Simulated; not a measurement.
## Zn3S5 and its competing phases

Method: DFT PBE, scalar-relativistic, plane waves, PAW. All cells share a 420 eV cutoff and Γ-centred k meshes spaced about 0.3 Å⁻¹ or finer (0.25 for metals, 2π included). No spin polarisation.

Energies over the elements count from the elements' standard structures at the same level, with no fitted energy shifts.

These are static total energies at zero pressure. The reference form of S is held partly by dispersion forces, which this level lacks.

The competitors are the elements and 3 reference phases of this chemical system (from databases or known types: ZnS, ZnS2, ZnS3), relaxed at the same level; other known phases may be missing.

The candidate was reached from: a relaxed cell, shaken at random and relaxed again.

```cif
data_structure
_symmetry_space_group_name_H-M 'P 1'
_symmetry_Int_Tables_number 1
_cell_length_a 3.8259
_cell_length_b 3.8376
_cell_length_c 11.9839
_cell_angle_alpha 87.791
_cell_angle_beta 89.916
_cell_angle_gamma 60.114
_cell_volume 152.41
loop_
_atom_site_label
_atom_site_type_symbol
_atom_site_fract_x
_atom_site_fract_y
_atom_site_fract_z
_atom_site_occupancy
Zn1 Zn 0.32877 0.46588 0.87090 1
Zn2 Zn 0.79838 0.52784 0.12903 1
Zn3 Zn 0.96662 0.00460 0.49999 1
S1 S 0.83191 0.99708 0.00004 1
S2 S 0.43499 0.24239 0.22558 1
S3 S 0.30524 0.35555 0.39697 1
S4 S 0.67780 0.75557 0.77469 1
S5 S 0.65629 0.65108 0.60281 1
```

**Question.** Where does it stand against these competitors?

**Answer.** Not stable. Its formation energy is -0.371 eV/atom. The lowest competing mixture at this composition is this:

```tsv
phase	space group	source	share of atoms	ΔE_f (eV/atom)
S	-	element	0.2500	-0.0011
ZnS	F-43m (No. 216)	COD	0.7500	-0.822
```

The lowest database cell of S (-0.0011) lies slightly below the reference, hence the non-zero entry.

The mixture lies at -0.617 eV/atom, and the candidate lies 0.25 eV/atom above it. The candidate matches no cell in the subsets of the Crystallography Open Database and the Materials Project at hand. A phase this far over the hull is unlikely to be made. It holds S–S pairs (shortest 2.12 Å).
